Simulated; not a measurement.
This run works on a generated trial structure, not on a known crystal.

Input and command of a plane-wave DFT calculation:

```yaml
crystal:
  lattice:
    - [-4.39360044, 4.39360044, 3.15117879]
    - [4.39360044, -4.39360044, 3.15117879]
    - [4.39360044, 4.39360044, -3.15117879]
  atoms:
    - { symbol: Rb, position: [0.79772114, 0.79772114, 0.59544228] }
    - { symbol: Rb, position: [0.20227886, 0.20227886, 0.40455772] }
    - { symbol: Rb, position: [0.79772114, 0.20227886, 0.0] }
    - { symbol: Rb, position: [0.20227886, 0.79772114, 0.0] }
    - { symbol: Pt, position: [0.0, 0.0, 0.0] }
    - { symbol: Pt, position: [0.5, 0.5, 0.0] }
basis:
  ecutwfc: 420
kpoints:
  mp_grid: { grid: [3, 3, 3] }
hamiltonian:
  xc: pbe
scf:
  occupations: { method: gaussian, width: 0.2 }
  lower_state_search: "off"
output:
  forces: true
  stress: true
  eigenvalues: true
relax:
  adjacent_minimum: "off"
  f_tol: 0.08
  max_steps: 16
  cell: { stress_tol: 0.8 }
```

```bash
dft run input.yaml --threads 1 --pin off --max-ram 2560MiB --backend cpu --events-out ev --progress --plain --runs-dir out
```

Processor: Arm Neoverse N1, 1 thread, on a host shared with other jobs.

Estimate time, memory and problem size.

About 68 s, peak memory 0.54 GiB. It solves 44 bands at 6 k points (after reduction by symmetry) with about 5143 plane waves (on the last cell), in 54 SCF iterations over 7 ionic steps.
